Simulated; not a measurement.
Hf$_{3}$N$_{4}$:
```yaml
crystal:
  lattice:
    - [-3.35401, 3.35401, 3.35401]
    - [3.35401, -3.35401, 3.35401]
    - [3.35401, 3.35401, -3.35401]
  atoms:
    - { symbol: Hf, position: [0.25000, 0.62500, 0.37500] }
    - { symbol: Hf, position: [0.75000, 0.87500, 0.12500] }
    - { symbol: Hf, position: [0.37500, 0.25000, 0.62500] }
    - { symbol: Hf, position: [0.12500, 0.75000, 0.87500] }
    - { symbol: Hf, position: [0.62500, 0.37500, 0.25000] }
    - { symbol: Hf, position: [0.87500, 0.12500, 0.75000] }
    - { symbol: N, position: [0.12968, 0.12968, 0.12968] }
    - { symbol: N, position: [0.50000, 0.00000, 0.37032] }
    - { symbol: N, position: [0.00000, 0.37032, 0.50000] }
    - { symbol: N, position: [0.37032, 0.50000, 0.00000] }
    - { symbol: N, position: [0.62968, 0.62968, 0.62968] }
    - { symbol: N, position: [0.50000, 0.00000, 0.87032] }
    - { symbol: N, position: [0.87032, 0.50000, 0.00000] }
    - { symbol: N, position: [0.00000, 0.87032, 0.50000] }
```

Relaxed with r²SCAN.

Give charges and volumes of the independent atoms from Bader basins, r²SCAN (plane waves, PAW).



```
atom  Bader charge (e)  Bader volume (Å³)
----  ----------------  -----------------
Hf1              +2.37               10.0
N7               -1.78               11.4
```

Space group I-43d. Symmetry was held in the r²SCAN relaxation. The run is not spin-polarised. Scalar-relativistic: spin–orbit coupling is off unless named, which matters more the heavier the elements.

Potentials: the later of the program's two PAW sets.
